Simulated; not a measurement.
# Stress against strain in HfOs

```
CELL_PARAMETERS angstrom
3.23900 0.00000 0.00000
0.00000 3.23900 0.00000
0.00000 0.00000 3.23900
ATOMIC_POSITIONS crystal
Hf 0.00000 0.00000 0.00000
Os 0.50000 0.50000 0.50000
```

Atom numbers follow the list: Hf1, Os2.

Conventional cell: a = 3.239 Å, b = 3.239 Å, c = 3.239 Å, α = 90.00°, β = 90.00°, γ = 90.00°. Hf (atom 1) is surrounded by 8 Os at 2.81 Å. Around Os (atom 2) lie 8 Hf at 2.81 Å.

The cell comes from COD entry 1523505, which wasn't checked; take it as a given geometry.

Spin–orbit coupling is left out, though it moves levels of the heavy atoms by tenths of an eV or more.

Theory: DFT, PBEsol, all-electron LAPW, scalar-relativistic.

Settings: a Γ-centred 10×10×10 k mesh, Fermi–Dirac smearing of 0.05 eV, basis error target 1 meV/atom, no spin polarisation.

The strain is applied along the Cartesian axes of the cell as listed (the other components stay zero). Fractional coordinates are held (clamped ions).

σ is the change of stress from the unstrained cell, whose pressure is -3.53 GPa (positive in compression); in σ tension is positive, so slopes are stress–strain coefficients at that pressure. In a metal the k mesh adds noise.

Only quantities that a quadratic follows smoothly over the whole series are listed; rougher ones are left out.

| εxx = εyy | σzz (GPa) | σxx (GPa) |
| --- | --- | --- |
| -0.0200 | -5.58 | -11.99 |
| -0.0100 | -2.64 | -5.67 |
| 0.0000 | 0.00 | 0.00 |
| 0.0200 | 4.45 | 9.80 |

Fit the series and read off the stiffness at zero strain.

Least-squares fits y = p0 + p1 x + p2 x² to the rows give σzz (GPa): p1 = 251, p2 = -1400; σxx (GPa): p1 = 544, p2 = -2800. So 2 C12 = 251 GPa and C11 + C12 = 544 GPa.

One run, at εxx = εyy = 0.0100, is withheld. Predict its row.

The fits give 2.37, 5.19; the run gave 2.37, 5.11.

Run times: 5 timed runs behind this (inputs of 2 atoms) took 20 to 32 s of wall time each (median 31 s), on one thread of AMD EPYC 9R45 (Zen 5). Launch command: `dft run input.yaml --threads 1 --pin off --max-ram 3072MiB --backend cpu --events-out ev --progress --plain --runs-dir out`. The hosts were shared, so the times are rough. The program was a development build.
